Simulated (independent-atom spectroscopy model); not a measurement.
Calculated for a thin film: kinematic factor at the mean atomic weight, Rutherford cross section in the laboratory frame with L'Ecuyer screening, area = atoms × cross section. Energy loss, isotope splitting and nuclear resonances are left out, resolution is ideal, and atoms about as light as the ion give no peak. Conditions: 1.5 MeV ⁴He ions, scattering angle 150°.

Q: Every element of the compound shows at least one peak. Which elements are present, and in what ratio?

| energy (keV) | relative intensity |
| --- | --- |
| 350 | 4.1 |
| 577 | 36.0 |
| 1097 | 100.0 |

In this model the signal per atom, relative to the largest, is 0.0405 for the peak at 350, 0.120 for the peak at 577, 1.00 for the peak at 1097.

A: TiBO₃. Assignments: 350 B, 577 O, 1097 Ti. Intensity over signal per atom gives B 4.1/0.0405 ≈ 100, O 36.0/0.120 ≈ 300, Ti 100.0/1.00 ≈ 100, in the ratio 1 : 3 : 1.
